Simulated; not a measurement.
# How far is this Cd₂HgTe₃ from the hull?

Level of theory: DFT PBE, scalar-relativistic, plane waves, PAW. All cells share a 420 eV cutoff and Γ-centred k meshes spaced at most about 0.3 Å⁻¹ (about 0.25 or finer for metals, 2π included). No spin polarisation.

The zero of energy is the elements' standard structures at the same level; no fitted shifts are applied. The references include crystalline Hg.

All energies are static (0 K, no zero-point motion). Spin–orbit coupling, which can matter for Hg and Te, is left out. The reference form of Te is held partly by dispersion forces, which this level lacks.

The competitors are the elements and 9 reference phases of this chemical system (from databases or known types, among them Cd2Hg, Cd3Hg, CdHg, CdHg2, CdHg3, CdHgTe2, CdTe, HgTe), relaxed at the same level; other known phases may be missing.

The candidate was reached from: Cd and Hg ordered on rock salt sites.

```yaml
crystal:
  lattice:
    - [-2.16419, 2.16419, 9.24099]
    - [2.16419, -2.16419, 9.24099]
    - [2.16419, 2.16419, -9.24099]
  atoms:
    - { symbol: Cd, position: [0.66684, 0.66684, 0.00000] }
    - { symbol: Cd, position: [0.33316, 0.33316, 0.00000] }
    - { symbol: Hg, position: [0.00000, 0.00000, 0.00000] }
    - { symbol: Te, position: [0.16983, 0.16983, 0.00000] }
    - { symbol: Te, position: [0.83017, 0.83017, 0.00000] }
    - { symbol: Te, position: [0.50000, 0.50000, 0.00000] }
```

Question: Into what would it decompose?

Answer: Its formation energy is -0.197 eV/atom. The lowest competing mixture at this composition is this:

| phase | space group | source | share of atoms | ΔE_f (eV/atom) |
| --- | --- | --- | --- | --- |
| CdTe | F-43m (No. 216) | COD | 0.6667 | -0.464 |
| HgTe | F-43m (No. 216) | Materials Project | 0.3333 | -0.175 |

The mixture lies at -0.368 eV/atom, and the candidate lies 171 meV/atom above it. The candidate matches no cell in the subsets of the Crystallography Open Database and the Materials Project at hand. It is metastable at best. Whether it is a true minimum wasn't tested by phonons.
